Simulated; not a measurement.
**NaTe2: balancing the decomposition**

Level of theory: DFT PBE, scalar-relativistic, plane waves, PAW. All cells share a 420 eV cutoff and Γ-centred k meshes spaced at most about 0.3 Å⁻¹ (about 0.25 or finer for metals, 2π included). No spin polarisation.

Energies over the elements count from the elements' standard structures at the same level, with no fitted energy shifts.

These are static total energies at zero pressure. Spin–orbit coupling, which can matter for Te, is left out. In NaTe2 P4/mmm an odd number of electrons in the primitive cell allows no gap without spin; a larger cell or a magnetic state could open one. The reference form of Te is held partly by dispersion forces, which this level lacks.

A trial structure of NaTe2 (reached from: Na between sheets of the Se type, stage 1, changed on relaxing; relaxed: space group P4/mmm (No. 123), a = 4.497 Å, c = 4.989 Å) has a formation energy of -0.457 eV/atom. At its composition the lowest mixture among the elements and 2 reference phases computed alike (others may be missing) consists of these:

| phase | source | ΔE_f (eV/atom) |
| --- | --- | --- |
| Na2Te (Fm-3m) | COD | -0.940 |
| NaTe3 (P-3c1) | Materials Project | -0.389 |

**Question.** Write the balanced decomposition and find its energy per atom, per formula unit and per mole of formula units.

**Answer.** Balancing Na and Te gives 5 NaTe2 → Na2Te + 3 NaTe3. The left side holds 15 atoms, and the products take 3/15 (Na2Te) and 12/15 (NaTe3) of them. The mixture therefore lies at 3/15 × (-0.940) + 12/15 × (-0.389) = -0.499 eV/atom. The reaction energy is -0.499 − (-0.457) = -0.042 eV/atom. Times 3 atoms that is -0.126 eV per NaTe2, and times 96.485 it is -12 kJ per mole of NaTe2. Decomposition is downhill, so the trial structure is unstable against this mixture.
